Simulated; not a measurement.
Ti: Ru on the Ti sites

Theory: DFT r2SCAN, scalar-relativistic, plane waves, PAW. Run with 500 eV cutoff, 12×12×8 k-mesh, Gaussian smearing of 0.10 eV, no spin polarisation.

The relaxed crystal:

```xyz
6
Lattice="2.2840 -3.9560 0.0000 -4.5680 0.0000 0.0000 0.0000 0.0000 -5.6491" Properties=species:S:1:pos:R:3 pbc="T T T"
Ti    2.2840   -3.9560   -2.8246
Ti    2.2840   -3.9560    0.0000
Ti   -2.2840   -1.3187   -1.4123
Ti   -2.2840   -1.3187   -4.2368
Ti    0.0000   -2.6373   -1.4123
Ti    0.0000   -2.6373   -4.2368
```

Ru takes some of the 6 Ti sites (atoms counted from 1 in the order above); cell and atoms are relaxed within the symmetry of each ordered start. The mixing energy is per mixed site over the two end members in this structure and cell, which needn't be the stable phases, so a gain doesn't show that the mixture is stable. These are small ordered cells, not random alloys.

(1) Give the relaxed cell with Ru on sites 2 3 4 5 6.

Results:

(1)
```xyz
6
Lattice="2.1432 -3.7120 0.0000 -4.2863 0.0000 0.0000 0.0000 0.0000 -5.3183" Properties=species:S:1:pos:R:3 pbc="T T T"
Ti    2.1432   -3.7120   -2.6592
Ru    2.1432   -3.7120    0.0000
Ru   -2.1432   -1.2373   -1.3705
Ru   -2.1432   -1.2373   -3.9478
Ru    0.0000   -2.4747   -1.3705
Ru    0.0000   -2.4747   -3.9478
```
Mixing energy -238.3 meV/site, space group P6/mmm (191).

Cost: 3 runs of about 11 core-minutes in all, on Intel Xeon Platinum 8259CL (Skylake/Cascade Lake) (shared hosts).